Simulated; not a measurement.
SnTe and its competing phases

Computed with an electronic-structure code, DFT PBE, scalar-relativistic, plane waves, PAW. Settings: cutoff 420 eV, Γ-centred meshes spaced at most about 0.3 Å⁻¹, and about 0.25 Å⁻¹ or finer for metals (2π included), Gaussian smearing. No spin polarisation.

The zero of energy is the elements' standard structures at the same level; no fitted shifts are applied. The references include grey tin.

All energies are static (0 K, no zero-point motion). These runs have no spin–orbit coupling, which can matter for Te. The reference form of Te is held partly by dispersion forces, which this level lacks.

The competitors are the elements and 3 reference phases of this chemical system (from databases or known types: Sn3Te, SnTe, SnTe3), relaxed at the same level; other known phases may be missing.

The candidate was reached from: random cell.

```xyz
2
Lattice="4.4848 0.0000 0.0000 0.0000 4.4848 0.0000 0.0000 0.0000 3.1893" Properties=species:S:1:pos:R:3 pbc="T T T"
Sn    0.0000    0.0000    0.0000
Te    2.2424    2.2424    0.0000
```

Problem. Where does it stand against these competitors?

Solution. Not the lowest form: another structure of the same formula lies lower. Its formation energy is -0.118 eV/atom. The lowest competing phase at this composition is this:

```
phase      space group             source  share of atoms  ΔE_f (eV/atom)
 SnTe  Fm-3m (No. 225)  Materials Project          1.0000          -0.288
```

The candidate lies 170 meV/atom above this phase. The candidate matches no cell in the subsets of the Crystallography Open Database and the Materials Project at hand. It is metastable at best. Whether it is a true minimum wasn't tested by phonons.
